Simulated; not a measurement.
**Question.** Formation energy from PBE minus that from PBEsol (eV/atom), each on its own relaxed cell (plane waves, PAW; no spin–orbit coupling, no Hubbard U), over 56 phases of the class «crystals with elements from indium on»: what sign and size do you expect?

**Answer.** Mean 0.02 eV/atom, median 0.02 eV/atom, mean absolute 0.06 eV/atom; eight in ten lie between -0.06 and 0.10 eV/atom, and 55 % are above zero.

Some cases that may be named, with their rank among the 56 from the lowest: AlIr, Cmcm (Al on 4c, Ir on 4c) -0.10 eV/atom (rank 1; the two functionals ended in different minima here, with unlike atomic positions along b, so this value isn't the functional's effect on one structure); Cu3Sb, P6/mmm (Sb on 1a, Cu on 1b, Cu on 2c) -0.10 eV/atom (rank 2); Al2Au, fluorite or antifluorite type 0.02 eV/atom (rank 28); MoPt, L1₀ or tetragonal B2 0.03 eV/atom (rank 29); HfScTaN3, P3m1 (Pearson symbol hP6) 0.21 eV/atom (rank 55); HfN, rock salt 0.22 eV/atom (rank 56).

The phases are those computed here (of each formula those with measured values and the lowest at some level), not a balanced benchmark, and neither functional is the truth. Pairs that end in unlike spin orders or unlike minima as judged by the cell's shape alone (c/a over 6 % apart, 30 % for weakly bound crystals), magnets with 4f shells, solids of gases and phases set aside for tests are left out.

3 of the phases carry moments, in the orders computed and without U.

Typed or built starts, not in the databases checked: AlIr, Cmcm (Al on 4c, Ir on 4c); Cu3Sb, P6/mmm (Sb on 1a, Cu on 1b, Cu on 2c); MoPt, L1₀ or tetragonal B2; HfScTaN3, P3m1 (Pearson symbol hP6). Unstable at this level: Cu3Sb, P6/mmm (Sb on 1a, Cu on 1b, Cu on 2c) with PBEsol. All cells were relaxed under the symmetry of their starts (and spin orders); stability against distortions was not tested throughout. Named crystals with no word on spin ran without spin polarisation. Scalar-relativistic: spin–orbit coupling is off unless named, which matters more the heavier the elements.

Potentials: the earlier of the program's two PAW sets. The files were generated under PBE; for other functionals the program regenerates the frozen cores, and for LDA and PBEsol the local potential too.

The program is a plane-wave DFT code.

Formation energies count from the lowest solids of the elements computed at the same level, not from gases.
